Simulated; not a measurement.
TiO:
Space group Fm-3m (No. 225); a = b = c = 4.182 Å, α = β = γ = 90.00°

```csv
atom,site,symmetry,x,y,z
Ti,4a,m-3m,0.0000,0.0000,0.0000
O,4b,m-3m,0.5000,0.5000,0.5000
```
(The calculation used a cell of 2 atoms; values per cell refer to that cell.)

Relaxed with LDA.

Question: Decompose the optical modes at the zone centre into irreducible representations, and say which are infrared and Raman allowed.

Answer: Point group m-3m: Γ_opt = T1u. Infrared: T1u. Raman: none.

Question: Assign frequencies (DFPT, LDA in a plane-wave PAW code).

Answer: T1u 430 cm⁻¹.

The workflow started from an entry of the Crystallography Open Database (COD), which files this formula under 2 space groups. Its standing as an ambient phase is unchecked. The cell was relaxed with LDA under the symmetry of its start; of distortions, only those at the zone centre were tested. The run is not spin-polarised. Without spin polarisation and U, an open-shell compound can come out a false metal. As this level gives no gap, phonon frequencies hold no LO–TO term and depend on the k-mesh and smearing (Fermi–Dirac, 0.1 eV here).

Potentials: the later of the program's two PAW sets.
